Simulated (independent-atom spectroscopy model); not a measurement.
Model calculation of the angle-resolved photoelectron peak ratio of a uniform film on a substrate, with effective attenuation lengths from TPP-2M inelastic mean free paths (nominal band gaps) corrected for elastic scattering by the single-scattering albedo, Dirac-Hartree-Slater cross sections, magic-angle geometry in the dipole approximation. Angles are from the surface normal. Film Cr (6.71 g/cm³) on Si (2.33 g/cm³), photon energy 1486.7 eV, peaks Cr 2p3/2 (film) and Si 2s (substrate).

Attenuation lengths: 1.31 nm for the film peak in the film, 1.82 nm for the substrate peak in the film and 2.75 nm in the substrate.

Q: The model is R = R∞·[1 − exp(−d/(L_f cos θ))]/exp(−d/(L_s cos θ)), with L_f and L_s the lengths of the film and substrate peaks in the film, and R∞ = 5.894 the ratio of the two bulk signals. How thick is the film?

```
emission angle (°)  film/substrate ratio
                 0                  10.9
                10                  11.1
                20                  11.9
                30                  13.4
                40                  16.2
                45                  18.5
                50                  21.8
                55                  26.8
```

A: d = 1.7 nm. At normal emission 1 − exp(−d/L_f) = 0.727 and exp(−d/L_s) = 0.394, which gives R ≈ 10.9.
